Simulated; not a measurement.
According to the unnamed program at the LDA level (PAW), Si in the hexagonal phase (P6_3/mmc; Si on 4f) relaxes to a = 3.802 Å, c = 6.289 Å. Si has 4 nearest neighbours from 2.33 Å (tetrahedral).

It is gapped at this level: 0.27 eV (indirect). The valence maximum lies at Γ and the conduction minimum at M (3 equivalent valleys).

The bulk modulus is 963 kbar. The relaxed-ion elastic constants in GPa are C11 = 191, C12 = 55.8, C13 = 39.8, C33 = 217, C44 = 48.2. The elastic constants imply a Debye temperature near 625 K.

The first step of the workflow began from a Materials Project structure, measured or hypothetical; the Crystallography Open Database copy checked does not list it. It is not the phase usual at ambient conditions (space group No. 227). The cell was relaxed with LDA under the symmetry of its start; its stability against distortions is not shown here.

Potentials: the later of the program's two PAW sets.
